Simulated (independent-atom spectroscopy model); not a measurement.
Model calculation of the angle-resolved photoelectron peak ratio of a uniform film on a substrate, with effective attenuation lengths from TPP-2M inelastic mean free paths (nominal band gaps) corrected for elastic scattering by the single-scattering albedo, Dirac-Hartree-Slater cross sections, magic-angle geometry in the dipole approximation. Angles are from the surface normal. Film Bi₂Se₃ (6.07 g/cm³) on SrTiO₃ (5.12 g/cm³), photon energy 1486.7 eV, peaks Bi 4f7/2 (film) and O 1s (substrate).

Attenuation lengths: 2.36 nm for the film peak in the film, 1.81 nm for the substrate peak in the film and 1.58 nm in the substrate.

Q: The model is R = R∞·[1 − exp(−d/(L_f cos θ))]/exp(−d/(L_s cos θ)), with L_f and L_s the lengths of the film and substrate peaks in the film, and R∞ = 1.559 the ratio of the two bulk signals. How thick is the film?

```tsv
emission angle (°)	film/substrate ratio
0	0.789
10	0.805
20	0.856
30	0.956
40	1.13
45	1.27
50	1.46
55	1.74
```

A: d = 0.88 nm. At normal emission 1 − exp(−d/L_f) = 0.311 and exp(−d/L_s) = 0.614, which gives R ≈ 0.789.
